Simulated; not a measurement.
A sound run on LiRh (P-6m2), parallel moments (DFT, PBE, PAW with the program's default frozen-core files, scalar-relativistic):

```yaml
crystal:
  lattice:
    - [2.6523004602, 0.0, 0.0]
    - [0.0, 4.593919154, 0.0]
    - [1.3261502301, 2.296959577, 4.32660441]
  atoms:
    - { symbol: Li, position: [0.75, 0.75, 0.5] }
    - { symbol: Li, position: [0.25, 0.25, 0.5] }
    - { symbol: Rh, position: [0.5, 0.1666666667, 0.0], spin: 1.0 }
    - { symbol: Rh, position: [0.0, 0.6666666667, 0.0], spin: 1.0 }
magnetization:
  spin_polarized: true
kpoints:
  mp_grid: { grid: [12, 12, 12] }
scf:
  occupations: { method: fermi_dirac, width: 0.05 }
  lower_state_search: "off"
hamiltonian:
  xc: pbe
  pseudopotentials: { kind: paw }
output:
  forces: true
  stress: true
  eigenvalues: true
  populations: true
```

It converged in 17 iterations. The moments died out: the run ends unmagnetised. Pressure 1.78 GPa.

The input is then changed, output keys apart:

```diff
+  max_iter: 60
+  hubbard: { sites: [{ species: Li, l: f, u_eff: 4.0 }] }
```

Question: What happens?

Answer: The input was rejected before any iteration. The fault put in on purpose is a U on a shell that isn't there; the log may name another complaint first.
```
Error: inconsistent input (hamiltonian.hubbard.sites[].l, hamiltonian.hubbard.sites[].shell): the file of Li doesn't list 4f, and it can't be added: PBE doesn't bind the shell 4f of the free atom, whose level lies at +0.99 eV. Type an atom or ion with it (hamiltonian.pseudopotentials.projection_atoms), take another file or name another shell
```
